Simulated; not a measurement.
BiTe5 and its competing phases

The calculation used DFT PBE, scalar-relativistic, plane waves, PAW. All cells share a 420 eV cutoff and Γ-centred k meshes spaced at most about 0.3 Å⁻¹ (about 0.25 or finer for metals, 2π included). No spin polarisation.

The zero of energy is the elements' standard structures at the same level; no fitted shifts are applied.

Temperature and zero-point effects are left out. Weakly bound directions are ill-defined at this level, which has no dispersion term (Bi2Te3 R-3m). Spin–orbit coupling, which can matter for Bi and Te, is left out. In BiTe5 F-43m an odd number of electrons in the primitive cell allows no gap without spin; a larger cell or a magnetic state could open one. The reference form of Te is held partly by dispersion forces, which this level lacks.

The competitors are the elements and 6 reference phases of this chemical system (from databases or known types: Bi2Te, Bi2Te3, Bi4Te3, Bi8Te9, BiTe, BiTe3), relaxed at the same level; other known phases may be missing.

The candidate was reached from: ZrCu5 type (F-43m).

```cif
data_structure
_symmetry_space_group_name_H-M 'F-43m'
_symmetry_Int_Tables_number 216
_cell_length_a 9.0028
_cell_length_b 9.0028
_cell_length_c 9.0028
_cell_angle_alpha 90.000
_cell_angle_beta 90.000
_cell_angle_gamma 90.000
_cell_volume 729.67
loop_
_atom_site_label
_atom_site_type_symbol
_atom_site_symmetry_multiplicity
_atom_site_Wyckoff_symbol
_atom_site_fract_x
_atom_site_fract_y
_atom_site_fract_z
_atom_site_occupancy
Bi1 Bi 4 a 0.00000 0.00000 0.00000 1
Te1 Te 4 c 0.25000 0.25000 0.25000 1
Te2 Te 16 e 0.62461 0.12461 0.12461 1
```

Question: Is it stable, and against what?

Answer: Not stable. Its formation energy is 0.493 eV/atom. The lowest competing mixture at this composition is this:

| phase | space group | source | share of atoms | ΔE_f (eV/atom) |
| --- | --- | --- | --- | --- |
| Te | - | element | 0.5833 | 0.000 |
| Bi2Te3 | R-3m (No. 166) | COD | 0.4167 | -0.241 |

The mixture lies at -0.100 eV/atom, and the candidate lies 0.59 eV/atom above it. The candidate matches no cell in the subsets of the Crystallography Open Database and the Materials Project at hand. The margin is far too high for a likely synthesis.
